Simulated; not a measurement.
CaI2:
```cif
data_CaI2
_chemical_formula_sum 'Ca1 I2'
_space_group_name_H-M_alt 'P-3m1'
_space_group_IT_number 164
_space_group_name_Hall '-P 3 2"'
_cell_length_a 4.43298
_cell_length_b 4.43298
_cell_length_c 6.92264
_cell_angle_alpha 90.000
_cell_angle_beta 90.000
_cell_angle_gamma 120.000
loop_
_atom_site_label
_atom_site_type_symbol
_atom_site_symmetry_multiplicity
_atom_site_Wyckoff_symbol
_atom_site_fract_x
_atom_site_fract_y
_atom_site_fract_z
_atom_site_occupancy
Ca1 Ca 1 a 0.00000 0.00000 0.00000 1
I1 I 2 d 0.33333 0.66667 0.25745 1
```

Relaxed with PBE+D3(BJ).

Task: Give the optical modes at the zone centre with their infrared and Raman activity from DFPT, PBE+D3(BJ) (plane waves, PAW).

Result: Transverse frequencies, without the LO–TO term; a row sums one degenerate level.

| ω (cm⁻¹) | degeneracy | IR ((D/Å)²/amu) | Raman (Å⁴/amu) | activity | symmetry |
|---|---|---|---|---|---|
| 71 | 2 | 0.00 | 0.70 | Raman | Eg |
| 97 | 1 | 0.00 | 34 | Raman | A1g |
| 157 | 2 | 7.94 | 0 | IR | Eu |
| 208 | 1 | 1.72 | 0 | IR | A2u |

Task: How high does the top mode go among those that the LO–TO term moves?

Result: 208 cm⁻¹ for q along x, 208 cm⁻¹ for q along y, 227 cm⁻¹ for q along z.

The workflow started from a Materials Project entry (that database holds measured and hypothetical structures alike); the Crystallography Open Database files this formula in space group No. 164, but the cells were not matched. Its standing as an ambient phase is unchecked. Symmetry was held in the PBE+D3(BJ) relaxation; phonons on a q-mesh show no instability. Scalar-relativistic: spin–orbit coupling is off unless named, which matters more the heavier the elements.

Potentials: the later of the program's two PAW sets.
